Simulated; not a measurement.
A starting guess for ScPtN2:

```
CELL_PARAMETERS angstrom
      1.58741     0.91649     6.67590
     -1.58741     0.91649     6.67590
      0.00000    -1.83298     6.67590
ATOMIC_POSITIONS crystal
  Sc 0.50000 0.50000 0.50000
  Pt 0.00000 0.00000 0.00000
  N  0.88776 0.88776 0.88776
  N  0.11224 0.11224 0.11224
```

Question: What pressure and largest force component does the unnamed program at the r²SCAN level (PAW) find here?

Answer: -13.7 GPa and 3.54 eV/Å.

Question: Cell and atoms are relaxed under the start's symmetry. What changes?

Answer: The volume shrinks by 6.8 % and the energy changes by -460 meV/atom; space group R-3m. Structure at the end of this first relaxation, on a coarse k-mesh:
```
CELL_PARAMETERS angstrom
      1.62045     0.93557     5.97244
     -1.62045     0.93557     5.97244
      0.00000    -1.87114     5.97244
ATOMIC_POSITIONS crystal
  Sc 0.50000 0.50000 0.50000
  Pt 0.00000 0.00000 0.00000
  N  0.89547 0.89547 0.89547
  N  0.10453 0.10453 0.10453
```

The start of the workflow was typed in or built on a structure type; neither database checked (COD, Materials Project) lists it. Whether it is the stable phase at ambient conditions was not checked. The cell was relaxed with r²SCAN under the symmetry of its start; whether a distortion lowers the energy is not shown. The run is not spin-polarised. Scalar-relativistic: spin–orbit coupling is off unless named, which matters more the heavier the elements.

Potentials: the earlier of the program's two PAW sets. The files were generated under PBE; for other functionals the program regenerates the frozen cores, and for LDA and PBEsol the local potential too.
